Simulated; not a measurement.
hypothetical Al (diamond)

```
Al
1.0
    0.00000     3.02380     3.02380
    3.02380     0.00000     3.02380
    3.02380     3.02380     0.00000
Al
2
Cartesian
  4.53571   4.53571   4.53571
  3.02380   3.02380   3.02380
```

The cubic crystal is stretched along [001] and shrunk across it; the ratio is the stretch along the axis over the stretch across it, 1 for the crystal above. The volume and the fractional atomic positions are held.

All values below come from PBE (plane waves to 420 eV, PAW, scalar-relativistic). Energies are extrapolated to zero smearing. Stress and pressure are positive under compression. Meshes differ from point to point; differences under 0.01 eV/atom mean nothing. k meshes: 13×13×13, 14×14×14, 15×15×15. σ∥ − σ⊥ is the stress along the axis minus that across it. Al was placed on the diamond prototype; in this space group it isn't among the measured cells at hand, so it is a hypothetical phase, unless it forms under other conditions; the measured ambient cells at hand have space group No. 225. Al was relaxed with its symmetry unable to fall. The zero of ΔE is the cubic cell at ratio 1.

| ratio | ΔE (eV/atom) | σ∥ − σ⊥ (GPa) | P (GPa) |
|---|---|---|---|
| 0.660 | -0.09 | -0.8 | -3.6 |
| 0.694 | -0.08 | -1.3 | -3.0 |
| 0.707 | -0.08 | -1.5 | -2.7 |
| 0.729 | -0.07 | -1.8 | -2.4 |
| 0.763 | -0.06 | -2.3 | -1.8 |
| 0.797 | -0.05 | -2.6 | -1.4 |
| 0.831 | -0.04 | -2.6 | -0.9 |
| 0.866 | -0.03 | -2.4 | -0.6 |
| 0.900 | -0.02 | -2.0 | -0.3 |
| 0.934 | -0.01 | -1.5 | -0.2 |
| 0.969 | 0.00 | -0.8 | -0.1 |
| 1.000 | 0.00 | 0.0 | 0.0 |
| 1.003 | 0.00 | 0.1 | 0.0 |
| 1.037 | 0.00 | 0.9 | -0.1 |
| 1.071 | -0.01 | 2.0 | -0.2 |
| 1.106 | -0.02 | 2.9 | -0.3 |
| 1.140 | -0.03 | 3.8 | -0.6 |

(Under strain, the slope of the energy per volume gives the stress and its curvature an elastic modulus.)
